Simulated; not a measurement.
As₂Pt:
```xyz
12
Lattice="5.9433 0.0000 0.0000 0.0000 5.9433 0.0000 0.0000 0.0000 5.9433" Properties=species:S:1:pos:R:3 pbc="T T T"
Pt     0.0000     0.0000     0.0000
Pt     2.9717     0.0000     2.9717
Pt     2.9717     2.9717     0.0000
Pt     0.0000     2.9717     2.9717
As     2.2766     2.2766     2.2766
As     0.6951     3.6667     5.2483
As     5.2483     0.6951     3.6667
As     3.6667     5.2483     0.6951
As     3.6667     3.6667     3.6667
As     5.2483     2.2766     0.6951
As     0.6951     5.2483     2.2766
As     2.2766     0.6951     5.2483
```

Relaxed with LDA.

Decompose the optical modes at the zone centre into irreducible representations, and say which are infrared and Raman allowed.

Point group m-3: Γ_opt = Ag + 2Au + Eg + 2Eu + 3Tg + 5Tu. Infrared: Tu. Raman: Ag, Eg, Tg.

Assign frequencies (DFPT, LDA in a plane-wave PAW code; without the LO–TO term).

Au 103, Tu 108, Eu 117, Tu 154, Au 171, Tu 178, Eg 208, Tg 217, Tu 241, Eu 249, Tu 253, Tg 260, Ag 269, Tg 284 cm⁻¹.

Space group Pa-3. The cell was relaxed with LDA under the symmetry of its start. The run is not spin-polarised. Spin–orbit coupling is left out wherever it is not named.

Potentials: the later of the program's two PAW sets.
